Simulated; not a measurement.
Input file for the program:

Input:
```yaml
crystal:
  lattice:
    - [3.1883896808, 0.0, 0.0]
    - [-1.5941948404, 2.7612264607, 0.0]
    - [0.0, 0.0, 12.401535]
  atoms:
    - { symbol: W, position: [0.3333333333, 0.6666666667, 0.25] }
    - { symbol: W, position: [0.6666666667, 0.3333333333, 0.75] }
    - { symbol: S, position: [0.3333333333, 0.6666666667, 0.6275] }
    - { symbol: S, position: [0.6666666667, 0.3333333333, 0.1275] }
    - { symbol: S, position: [0.6666666667, 0.3333333333, 0.3725] }
    - { symbol: S, position: [0.3333333333, 0.6666666667, 0.8725] }
kpoints:
  mp_grid: { grid: [9, 9, 2] }
basis: { xc_grid: 2 }
hamiltonian:
  xc: pbe
  pseudopotentials: { kind: paw }
scf:
  occupations: { method: gaussian, width: 0.05 }
relax:
  f_tol: 0.02
  max_steps: 150
  cell: {}
output: { eigenvalues: true }
```

Output (shortened):

```
Pseudopotential: W, paw, valence charge 14
Pseudopotential: S, paw, valence charge 6
Functional definition: PBE
Crystal: 6 atoms, lattice volume = 109.181 Å³
Basis set: ecut = 420 eV, 2129 PW (Γ), exchange–correlation on 48×48×180 points (8 copies of the dense FFT grid, shifted against one another)
Bands: 32, of which v1, the nominal top of the filled ones, is band 26 counted from 1 (25 counted from 0)
Symmetry: 24 space group operations
Space group: P63/mmc (ITA 194), of the structure as read, at distance tolerance 4.8e-5 Å
k-points: 24 of 162
SCF 1 converged in 6 iterations: F = -24382.701727 eV  dr2 = 5.89e-8
relax step   1: F+E_penalty+E_count = -24382.70172661 eV  Δ(F+E_penalty+E_count) = +0.000e0 eV  max|allowed force component| = 9.867e-1 eV/Å  Δτ_max = 0.0000 Å  P = +6.172 GPa  Ω = 109.181 Å³  (6 SCF iters, dr2 threshold 1.00e-7 eV, accepted)
Crystal: 6 atoms, lattice volume = 112.422 Å³
Basis set: ecut = 420 eV, 2179 PW (Γ), exchange–correlation on 48×48×180 points (8 copies of the dense FFT grid, shifted against one another)
SCF 2 converged in 6 iterations: F = -24382.801910 eV  dr2 = 2.62e-7
relax step   2: F+E_penalty+E_count = -24382.80190989 eV  Δ(F+E_penalty+E_count) = -1.002e-1 eV  max|allowed force component| = 5.183e-1 eV/Å  Δτ_max = 0.0123 Å  P = -0.392 GPa  Ω = 112.422 Å³  energy of the carried Pulay correction = -5.651e-4 eV  (6 SCF …
Crystal: 6 atoms, lattice volume = 119.055 Å³
Basis set: ecut = 420 eV, 2373 PW (Γ), exchange–correlation on 48×48×180 points (8 copies of the dense FFT grid, shifted against one another)
SCF 3 converged in 7 iterations: F = -24382.861145 eV  dr2 = 8.32e-8
relax step   3: F+E_penalty+E_count = -24382.86114497 eV  Δ(F+E_penalty+E_count) = -5.924e-2 eV  max|allowed force component| = 7.296e-3 eV/Å  Δτ_max = 0.0836 Å  P = -0.539 GPa  Ω = 119.055 Å³  energy of the carried Pulay correction = -1.672e-3 eV  (7 SCF …
Crystal: 6 atoms, lattice volume = 119.633 Å³
SCF 4 converged in 6 iterations: F = -24382.868371 eV  dr2 = 1.84e-8
relax step   4: F+E_penalty+E_count = -24382.86837090 eV  Δ(F+E_penalty+E_count) = -7.226e-3 eV  max|allowed force component| = 6.711e-2 eV/Å  Δτ_max = 0.0167 Å  P = +0.350 GPa  Ω = 119.633 Å³  energy of the carried Pulay correction = -1.765e-3 eV  (6 SCF …
Crystal: 6 atoms, lattice volume = 121.200 Å³
Basis set: ecut = 420 eV, 2387 PW (Γ), exchange–correlation on 48×48×180 points (8 copies of the dense FFT grid, shifted against one another)
SCF 5 converged in 6 iterations: F = -24382.871842 eV  dr2 = 9.24e-8
relax step   5: F+E_penalty+E_count = -24382.87184241 eV  Δ(F+E_penalty+E_count) = -3.472e-3 eV  max|allowed force component| = 4.153e-2 eV/Å  Δτ_max = 0.0199 Å  P = +0.411 GPa  Ω = 121.200 Å³  energy of the carried Pulay correction = -2.016e-3 eV  (6 SCF …
Crystal: 6 atoms, lattice volume = 122.918 Å³
Basis set: ecut = 420 eV, 2423 PW (Γ), exchange–correlation on 48×48×180 points (8 copies of the dense FFT grid, shifted against one another)
SCF 6 converged in 7 iterations: F = -24382.873286 eV  dr2 = 2.00e-8
relax step   6: F+E_penalty+E_count = -24382.87328643 eV  Δ(F+E_penalty+E_count) = -1.444e-3 eV  max|allowed force component| = 7.793e-3 eV/Å  Δτ_max = 0.0170 Å  P = +0.095 GPa  Ω = 122.918 Å³  energy of the carried Pulay correction = -2.288e-3 eV  (7 SCF …
Crystal: 6 atoms, lattice volume = 123.913 Å³
SCF 7 converged in 6 iterations: F = -24382.873386 eV  dr2 = 3.06e-8
relax step   7: F+E_penalty+E_count = -24382.87338597 eV  Δ(F+E_penalty+E_count) = -9.954e-5 eV  max|allowed force component| = 7.597e-3 eV/Å  Δτ_max = 0.0108 Å  P = +0.032 GPa  Ω = 123.913 Å³  energy of the carried Pulay correction = -2.443e-3 eV  (6 SCF …
Crystal: 6 atoms, lattice volume = 123.937 Å³
SCF 8 converged in 4 iterations: F = -24382.873389 eV  dr2 = 3.71e-9
relax step   8: F+E_penalty+E_count = -24382.87338863 eV  Δ(F+E_penalty+E_count) = -2.660e-6 eV  max|allowed force component| = 5.975e-4 eV/Å  Δτ_max = 0.0001 Å  P = -0.003 GPa  Ω = 123.937 Å³  energy of the carried Pulay correction = -2.447e-3 eV  (4 SCF …
Crystal: 6 atoms, lattice volume = 123.937 Å³
Basis set: ecut = 420 eV, 2423 PW (Γ), exchange–correlation on 48×48×192 points (8 copies of the dense FFT grid, shifted against one another)
SCF 9 converged in 6 iterations: F = -24382.879575 eV  dr2 = 5.98e-11
relax step   9: F+E_penalty+E_count = -24382.87957522 eV  Δ(F+E_penalty+E_count) = -6.187e-3 eV  max|allowed force component| = 1.358e-3 eV/Å  Δτ_max = 0.0000 Å  P = +0.056 GPa  Ω = 123.937 Å³  stress off target by 1.57e-1 GPa  SCF on the basis re-selected at …
Crystal: 6 atoms, lattice volume = 125.401 Å³
Basis set: ecut = 420 eV, 2459 PW (Γ), exchange–correlation on 48×48×192 points (8 copies of the dense FFT grid, shifted against one another)
SCF 10 converged in 7 iterations: F = -24382.880651 eV  dr2 = 8.96e-9
relax step  10: F+E_penalty+E_count = -24382.88065124 eV  Δ(F+E_penalty+E_count) = -1.076e-3 eV  max|allowed force component| = 1.733e-3 eV/Å  Δτ_max = 0.0162 Å  P = +0.039 GPa  Ω = 125.401 Å³  energy of the carried Pulay correction = -2.278e-4 eV  (7 SCF …
Crystal: 6 atoms, lattice volume = 128.692 Å³
Basis set: ecut = 420 eV, 2569 PW (Γ), exchange–correlation on 48×48×192 points (8 copies of the dense FFT grid, shifted against one another)
SCF 11 converged in 8 iterations: F = -24382.881484 eV  dr2 = 1.36e-9
relax step  11: F+E_penalty+E_count = -24382.88148420 eV  Δ(F+E_penalty+E_count) = -8.330e-4 eV  max|allowed force component| = 2.958e-2 eV/Å  Δτ_max = 0.0363 Å  P = +0.147 GPa  Ω = 128.692 Å³  energy of the carried Pulay correction = -7.890e-4 eV  (8 SCF …
Crystal: 6 atoms, lattice volume = 129.756 Å³
Basis set: ecut = 420 eV, 2581 PW (Γ), exchange–correlation on 48×48×192 points (8 copies of the dense FFT grid, shifted against one another)
SCF 12 converged in 6 iterations: F = -24382.881530 eV  dr2 = 3.62e-8
relax step  12: F+E_penalty+E_count = -24382.88153011 eV  Δ(F+E_penalty+E_count) = -4.591e-5 eV  max|allowed force component| = 9.376e-3 eV/Å  Δτ_max = 0.0100 Å  P = +0.044 GPa  Ω = 129.756 Å³  energy of the carried Pulay correction = -9.857e-4 eV  (6 SCF …
Crystal: 6 atoms, lattice volume = 130.470 Å³
SCF 13 converged in 7 iterations: F = -24382.881443 eV  dr2 = 1.06e-9
relax step  13: F+E_penalty+E_count = -24382.88144342 eV  Δ(F+E_penalty+E_count) = +8.669e-5 eV  max|allowed force component| = 2.550e-3 eV/Å  Δτ_max = 0.0070 Å  P = +0.016 GPa  Ω = 130.470 Å³  energy of the carried Pulay correction = -1.122e-3 eV  (7 SCF …
Crystal: 6 atoms, lattice volume = 130.667 Å³
SCF 14 converged in 7 iterations: F = -24382.881408 eV  dr2 = 5.42e-11
relax step  14: F+E_penalty+E_count = -24382.88140790 eV  Δ(F+E_penalty+E_count) = +3.552e-5 eV  max|allowed force component| = 6.800e-5 eV/Å  Δτ_max = 0.0018 Å  P = -0.002 GPa  Ω = 130.667 Å³  energy of the carried Pulay correction = -1.160e-3 eV  (7 SCF iters, accepted)
Crystal: 6 atoms, lattice volume = 130.667 Å³
Basis set: ecut = 420 eV, 2581 PW (Γ), exchange–correlation on 48×48×200 points (8 copies of the dense FFT grid, shifted against one another)
SCF 15 converged in 6 iterations: F = -24382.882624 eV  dr2 = 1.03e-11
relax step  15: F+E_penalty+E_count = -24382.88262384 eV  Δ(F+E_penalty+E_count) = -1.216e-3 eV  max|allowed force component| = 1.865e-4 eV/Å  Δτ_max = 0.0000 Å  P = -0.006 GPa  Ω = 130.667 Å³  stress off target by 1.13e-2 GPa  SCF on the basis re-selected at …
SCF converged after 6 iterations
Free energy (F): -24382.882624 eV
Harris-Foulkes:  -24382.882624 eV  (|F-HF|=2.18e-11)
Internal energy: -24382.882624 eV  (E = F + TS)
E sigma→0 (E₀):  -24382.882624 eV
Fermi energy:    8.974060 eV
--- Per-component energies (eV) ---
  E_band       = -532.362525
  E_kinetic    = 1329.979148
  E_local      = -5399.242762  (includes V_loc(G=0)·N_el)
  E_nonlocal   = 114.493325
  E_hartree    = 2260.541677
  E_xc         = -923.277022
  E_vxc        = -828.634895  (∫ρ·V_xc dr)
  E_paw        = -19526.112546  (= ΣΔE_a)
  E_vpaw       = -270.040440  (= ΣTr[D̂ρ^β])
  E_aug_tail   = -0.000121  (compensation charges beyond the density's cutoff)
  E_ewald      = -2239.264324
  E_smearing   =  0.000000  (= −TS)
  E_closure    = 0.000000  (closes the sum)
  Σ components = -24382.882624   (vs F -24382.882624, Δ=0.00e0)
--- Forces (eV/Å), atoms counted from 1 ---
  atom   1  W      0.00000000     0.00000000     0.00000000
  atom   2  W      0.00000000     0.00000000     0.00000000
  atom   3  S      0.00000000     0.00000000     0.00018654
  atom   4  S      0.00000000     0.00000000     0.00018654
  atom   5  S      0.00000000     0.00000000    -0.00018654
  atom   6  S      0.00000000     0.00000000    -0.00018654
  max |Σ_I F_I| component: 1.39e-17 eV/Å
--- Stress (GPa, compression-positive) ---
       -0.011338       0.000000       0.000000
        0.000000      -0.011338       0.000000
        0.000000       0.000000       0.004236
  P = ⅓ Tr σ = -0.0061 GPa (-0.061 kbar)
--- Band table (eV; the first three rows and the last of 24) ---
  k-point 0: bands = ["-65.9838", "-65.9838", "-30.2559", "-30.2559", "-30.1077", "-30.1077", "-30.1077", "-30.1077", "-6.7515", "-6.7354", "-5.1377", "-5.1031", "1.5907", "1.7503", "5.1406", "5.1406", "5.1412", "5.1412", "5.6079", "6.1791", "6.3637", …
  k-point 1: bands = ["-65.9838", "-65.9838", "-30.2558", "-30.2558", "-30.1077", "-30.1077", "-30.1077", "-30.1077", "-6.7435", "-6.7435", "-5.1204", "-5.1204", "1.6682", "1.6682", "5.1409", "5.1409", "5.1409", "5.1409", "5.8681", "5.8681", "6.3648", …
  k-point 2: bands = ["-65.9819", "-65.9819", "-30.2488", "-30.2488", "-30.1467", "-30.1467", "-30.1168", "-30.1168", "-6.5522", "-6.5361", "-5.0633", "-5.0309", "1.8284", "1.9878", "4.6406", "4.6425", "5.1313", "5.3345", "5.3357", "5.4021", "6.0629", …
  k-point 23: bands = ["-65.9654", "-65.9654", "-30.3512", "-30.3512", "-30.3189", "-30.3189", "-30.1881", "-30.1881", "-4.3374", "-4.3374", "-4.2211", "-4.2211", "2.2602", "2.2602", "2.6580", "2.6580", "3.5249", "3.5249", "4.1043", "4.1043", "4.7586", …
--- Relaxed structure (13 steps of the walk, 13 accepted, 2 SCFs on fresh bases) ---
  F+E_penalty+E_count = -24382.88262384 eV   max|allowed force component| = 1.865e-4 eV/Å   (the final SCF, on the basis selected at the relaxed cell)
  cell:  # Å, volume = 130.6674 Å³
    - [3.1878583345101257, 0.0, 0.0]
    - [-1.5939291672550628, 2.760766301351719, 0.0]
    - [0.0, 0.0, 14.846998468312004]
  atoms:
    - { symbol: W, position: [0.3333333333333333, 0.6666666666666666, 0.25] }
    - { symbol: W, position: [0.6666666666666666, 0.3333333333333333, 0.75] }
    - { symbol: S, position: [0.3333333333333333, 0.6666666666666666, 0.6441812187261494] }
    - { symbol: S, position: [0.6666666666666666, 0.3333333333333333, 0.14418121872614945] }
    - { symbol: S, position: [0.6666666666666666, 0.3333333333333333, 0.3558187812738505] }
    - { symbol: S, position: [0.3333333333333333, 0.6666666666666666, 0.8558187812738505] }
```

Cost: very roughly 80 core-seconds on shared cores.

Space group P6_3/mmc. Symmetry was held in the PBE relaxation. No spin polarisation was allowed. A crystal of weakly bound layers computed without a dispersion correction: the cell and the soft elastic constants depend strongly on that. Scalar-relativistic: spin–orbit coupling is off unless named, which matters more the heavier the elements.

Potentials: the later of the program's two PAW sets.

The program is a plane-wave DFT code.
